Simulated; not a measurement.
A run. Input:

Input:
```yaml
crystal:
  lattice:
    - [0.0, 3.359832, 3.359832]
    - [3.359832, 0.0, 3.359832]
    - [3.359832, 3.359832, 0.0]
  atoms:
    - { symbol: Te, position: [0.75, 0.75, 0.75] }
    - { symbol: Hg, position: [0.0, 0.0, 0.0] }
kpoints:
  mp_grid: { grid: [6, 6, 6] }
basis: { xc_grid: 2 }
hamiltonian:
  xc: pbe
  pseudopotentials: { kind: paw }
scf:
  occupations: { method: gaussian, width: 0.05 }
relax:
  f_tol: 0.02
  max_steps: 150
  cell: {}
output: { eigenvalues: true }
```

Output (shortened):

```
Pseudopotential: Te, paw, valence charge 16
Pseudopotential: Hg, paw, valence charge 20
Functional definition: PBE
Crystal: 2 atoms, lattice volume = 75.855 Å³
Basis set: ecut = 420 eV, 1459 PW (Γ), exchange–correlation on 64×64×64 points (8 copies of the dense FFT grid, shifted against one another)
Bands: 22, of which v1, the nominal top of the filled ones, is band 18 counted from 1 (17 counted from 0)
Symmetry: 24 space group operations
Space group: F-43m (ITA 216), of the structure as read, at distance tolerance 4.2e-5 Å
k-points: 16 of 216 (time reversal used)
SCF iter   1: F=—  HF=-20793.732322 eV  |F-HF|=—  |Δ(HF+E_count)|=         —  Δρ=1.05e-3  dr2=1.95e-3  ethr=1.77e-3  ⟨swp⟩=6.1  Hψ=1662  notcnv=0
preconditioner: auto → none
SCF iter   2: F=—  HF=-20793.732703 eV  |F-HF|=—  |Δ(HF+E_count)|=   3.81e-4  Δρ=5.47e-4  dr2=2.61e-4  ethr=5.40e-6  ⟨swp⟩=3.3  Hψ=832  notcnv=0
SCF iter   3: F=—  HF=-20793.732792 eV  |F-HF|=—  |Δ(HF+E_count)|=   8.90e-5  Δρ=1.89e-4  dr2=2.34e-5  ethr=7.26e-7  ⟨swp⟩=2.0  Hψ=481  notcnv=0
SCF iter   4: F=—  HF=-20793.732921 eV  |F-HF|=—  |Δ(HF+E_count)|=   1.28e-4  Δρ=6.78e-5  dr2=2.91e-6  ethr=6.50e-8  ⟨swp⟩=2.0  Hψ=496  notcnv=0
iter 5 did not close the SCF: its close was put off for the readings that it lacked (scf_convergence_deferred on its scf_iter line)
SCF iter   5: F=-20793.732948 eV  HF=-20793.732948 eV  |F-HF|=9.54e-7  |Δ(HF+E_count)|=   2.70e-5  Δρ=1.10e-5  dr2=8.47e-8  ethr=8.08e-9  ⟨swp⟩=2.4  Hψ=503  notcnv=0
SCF iter   6: F=-20793.732949 eV  HF=-20793.732949 eV  |F-HF|=7.41e-9  |Δ(HF+E_count)|=   1.12e-6  Δρ=1.37e-6  dr2=2.18e-9  ethr=2.35e-10  ⟨swp⟩=3.8  Hψ=1562  notcnv=0
SCF 1 converged in 6 iterations: F = -20793.732949 eV  dr2 = 2.18e-9
relax step   1: F+E_penalty+E_count = -20793.73294865 eV  Δ(F+E_penalty+E_count) = +0.000e0 eV  max|allowed force component| = 9.368e-17 eV/Å  Δτ_max = 0.0000 Å  P = -0.927 GPa  Ω = 75.855 Å³  (6 SCF iters, dr2 threshold 1.00e-7 eV, accepted)
Crystal: 2 atoms, lattice volume = 73.294 Å³
iter 1 solved again at ethr=2.21e-6 eV; its pass at ethr=3.10e-3 eV (dr2=7.94e-4 eV) is discarded
SCF iter   1: F=—  HF=-20793.740007 eV  |F-HF|=—  |Δ(HF+E_count)|=         —  Δρ=9.70e-4  dr2=9.24e-4  ethr=2.21e-6  ⟨swp⟩=2.0  Hψ=2081  notcnv=0
preconditioner: auto → none
SCF iter   2: F=—  HF=-20793.739820 eV  |F-HF|=—  |Δ(HF+E_count)|=   1.87e-4  Δρ=4.22e-4  dr2=1.48e-4  ethr=2.21e-6  ⟨swp⟩=2.0  Hψ=481  notcnv=0
SCF iter   3: F=—  HF=-20793.739787 eV  |F-HF|=—  |Δ(HF+E_count)|=   3.24e-5  Δρ=1.71e-4  dr2=1.47e-5  ethr=4.11e-7  ⟨swp⟩=2.0  Hψ=481  notcnv=0
SCF iter   4: F=-20793.739794 eV  HF=-20793.739794 eV  |F-HF|=1.65e-7  |Δ(HF+E_count)|=   6.70e-6  Δρ=1.86e-5  dr2=1.39e-7  ethr=5.56e-10  ⟨swp⟩=5.3  Hψ=1884  notcnv=0
SCF 2 converged in 4 iterations: F = -20793.739794 eV  dr2 = 1.39e-7
relax step   2: F+E_penalty+E_count = -20793.73979402 eV  Δ(F+E_penalty+E_count) = -6.845e-3 eV  max|allowed force component| = 1.995e-17 eV/Å  Δτ_max = 0.0000 Å  P = +0.170 GPa  Ω = 73.294 Å³  energy of the carried Pulay correction = +4.717e-4 eV  (4 SCF …
Crystal: 2 atoms, lattice volume = 73.679 Å³
iter 1 solved again at ethr=3.94e-8 eV; its pass at ethr=3.10e-3 eV (dr2=1.42e-5 eV) is discarded
SCF iter   1: F=—  HF=-20793.739919 eV  |F-HF|=—  |Δ(HF+E_count)|=         —  Δρ=1.43e-4  dr2=2.14e-5  ethr=3.94e-8  ⟨swp⟩=3.0  Hψ=2048  notcnv=0
preconditioner: auto → none
SCF iter   2: F=—  HF=-20793.739913 eV  |F-HF|=—  |Δ(HF+E_count)|=   6.13e-6  Δρ=6.25e-5  dr2=3.43e-6  ethr=3.94e-8  ⟨swp⟩=2.0  Hψ=625  notcnv=0
SCF iter   3: F=—  HF=-20793.739912 eV  |F-HF|=—  |Δ(HF+E_count)|=   9.79e-7  Δρ=2.17e-5  dr2=2.52e-7  ethr=9.54e-9  ⟨swp⟩=2.0  Hψ=481  notcnv=0
SCF iter   4: F=-20793.739912 eV  HF=-20793.739912 eV  |F-HF|=1.88e-9  |Δ(HF+E_count)|=   4.41e-8  Δρ=2.35e-6  dr2=2.29e-9  ethr=2.00e-10  ⟨swp⟩=6.1  Hψ=1497  notcnv=0
SCF 3 converged in 4 iterations: F = -20793.739912 eV  dr2 = 2.29e-9
relax step   3: F+E_penalty+E_count = -20793.73991170 eV  Δ(F+E_penalty+E_count) = -1.177e-4 eV  max|allowed force component| = 2.197e-17 eV/Å  Δτ_max = 0.0000 Å  P = -0.011 GPa  Ω = 73.679 Å³  energy of the carried Pulay correction = +3.998e-4 eV  (4 SCF …
Crystal: 2 atoms, lattice volume = 73.679 Å³
iter 1 solved again at ethr=8.56e-8 eV; its pass at ethr=3.10e-3 eV (dr2=3.08e-5 eV) is discarded
SCF iter   1: F=—  HF=-20793.739479 eV  |F-HF|=—  |Δ(HF+E_count)|=         —  Δρ=5.38e-5  dr2=3.72e-7  ethr=8.56e-8  ⟨swp⟩=4.1  Hψ=2663  notcnv=0
preconditioner: auto → none
SCF iter   2: F=—  HF=-20793.739473 eV  |F-HF|=—  |Δ(HF+E_count)|=   5.26e-6  Δρ=2.49e-5  dr2=7.44e-8  ethr=1.03e-9  ⟨swp⟩=2.0  Hψ=623  notcnv=0
SCF iter   3: F=—  HF=-20793.739474 eV  |F-HF|=—  |Δ(HF+E_count)|=   1.12e-7  Δρ=6.37e-6  dr2=1.35e-8  ethr=2.07e-10  ⟨swp⟩=2.0  Hψ=478  notcnv=0
SCF iter   4: F=—  HF=-20793.739474 eV  |F-HF|=—  |Δ(HF+E_count)|=   3.50e-9  Δρ=1.60e-6  dr2=9.55e-10  ethr=3.75e-11  ⟨swp⟩=2.0  Hψ=625  notcnv=0
SCF iter   5: F=—  HF=-20793.739474 eV  |F-HF|=—  |Δ(HF+E_count)|=  4.33e-10  Δρ=5.27e-7  dr2=5.30e-11  ethr=2.65e-12  ⟨swp⟩=2.0  Hψ=481  notcnv=0
SCF iter   6: F=-20793.739474 eV  HF=-20793.739474 eV  |F-HF|=3.64e-12  |Δ(HF+E_count)|=  9.46e-11  Δρ=7.63e-8  dr2=1.36e-12  ethr=1.00e-12  ⟨swp⟩=6.2  Hψ=1553  notcnv=0
SCF 4 converged in 6 iterations: F = -20793.739474 eV  dr2 = 1.36e-12
relax step   4: F+E_penalty+E_count = -20793.73947355 eV  Δ(F+E_penalty+E_count) = +4.381e-4 eV  max|allowed force component| = 2.602e-17 eV/Å  Δτ_max = 0.0000 Å  P = -0.009 GPa  Ω = 73.679 Å³  stress off target by 8.77e-3 GPa  SCF on the basis re-selected at …
basis re-selected at this cell: Δ(F+E_penalty+E_count) = +4.381e-4 eV, ΔP = +0.002 GPa vs the last step
the relaxation is at rest under the 24 symmetry operations that the run kept from its start: a minimum is not shown …
SCF converged after 6 iterations
Free energy (F): -20793.739474 eV
Harris-Foulkes:  -20793.739474 eV  (|F-HF|=3.64e-12)
Internal energy: -20793.739116 eV  (E = F + TS)
E sigma→0 (E₀):  -20793.739295 eV
Entropy (-TS):   -0.000357 eV (-0.179 meV/atom)
Fermi energy:    7.409308 eV
--- Per-component energies (eV) ---
  E_band       = -807.620957
  E_kinetic    = 782.757532
  E_local      = -4991.503430  (includes V_loc(G=0)·N_el)
  E_nonlocal   = -237.653439
  E_hartree    = 2412.536011
  E_xc         = -343.846497
  E_vxc        = -365.243194  (∫ρ·V_xc dr)
  E_paw        = -14606.760759  (= ΣΔE_a)
  E_vpaw       = -821.051161  (= ΣTr[D̂ρ^β])
  E_aug_tail   = 0.000729  (compensation charges beyond the density's cutoff)
  E_ewald      = -3809.269263
  E_smearing   = -0.000357  (= −TS)
  E_closure    = 0.000000  (closes the sum)
  Σ components = -20793.739474   (vs F -20793.739474, Δ=0.00e0)
  [band-id]    e_kinetic+e_local+e_nonlocal+2·e_hartree+e_vxc+e_vpaw+e_augmentation_tail = -807.620941   (vs E_band -807.620957, Δ=1.65e-5)
--- Forces (eV/Å), atoms counted from 1 ---
  atom   1  Te     0.00000000     0.00000000     0.00000000
  atom   2  Hg     0.00000000     0.00000000     0.00000000
  max |Σ_I F_I| component: 4.97e-17 eV/Å
--- Stress (GPa, compression-positive) ---
       -0.008767       0.000000       0.000000
        0.000000      -0.008767       0.000000
        0.000000       0.000000      -0.008767
  P = ⅓ Tr σ = -0.0088 GPa (-0.088 kbar)
--- Band table (eV; the first three rows and the last of 16) ---
  k-point 0: bands = ["-107.1669", "-55.6232", "-55.6232", "-55.6232", "-29.0856", "-29.0856", "-29.0856", "-29.0807", "-29.0807", "-4.0058", "0.5099", "0.5099", "0.5099", "0.9397", "0.9397", "6.4730", "7.3941", "7.3941", "7.3941", "11.7808", "11.7808", "11.7808"]
  k-point 1: bands = ["-107.1669", "-55.6232", "-55.6232", "-55.6232", "-29.0856", "-29.0855", "-29.0855", "-29.0806", "-29.0806", "-3.8956", "0.5394", "0.5394", "0.5678", "0.9379", "0.9379", "5.1120", "7.1564", "7.1564", "8.1071", "11.7421", "12.1088", "12.1088"]
  k-point 2: bands = ["-107.1669", "-55.6233", "-55.6232", "-55.6232", "-29.0857", "-29.0854", "-29.0854", "-29.0806", "-29.0806", "-3.6612", "0.5909", "0.5909", "0.8288", "0.9454", "0.9454", "3.4055", "6.7503", "6.7503", "8.1805", "12.4801", "12.4801", "13.0629"]
  k-point 15: bands = ["-107.1669", "-55.6233", "-55.6233", "-55.6233", "-29.0859", "-29.0854", "-29.0852", "-29.0807", "-29.0804", "-3.3741", "0.6991", "0.7395", "0.8499", "0.9561", "1.3954", "2.3939", "5.2383", "5.2693", "10.0065", "11.1908", "13.7529", "14.0607"]
--- Relaxed structure (3 steps of the walk, 3 accepted, 1 SCFs on fresh bases) ---
  F+E_penalty+E_count = -20793.73947355 eV   max|allowed force component| = 2.602e-17 eV/Å   (the final SCF, on the basis selected at the relaxed cell)
  cell:  # Å, volume = 73.6792 Å³
    - [0.0, 3.3273989873585514, 3.3273989873585514]
    - [3.3273989873585514, 0.0, 3.3273989873585514]
    - [3.3273989873585514, 3.3273989873585514, 0.0]
  atoms:
    - { symbol: Te, position: [0.7499999999999999, 0.7499999999999999, 0.7499999999999999] }
    - { symbol: Hg, position: [0.0, 0.0, 0.0] }
```

Cost: around 9 core-seconds (rough) on shared cores.

Symmetry was held in the PBE relaxation. Spin–orbit coupling is left out wherever it is not named.

Potentials: the later of the program's two PAW sets.

The program is a plane-wave DFT code.
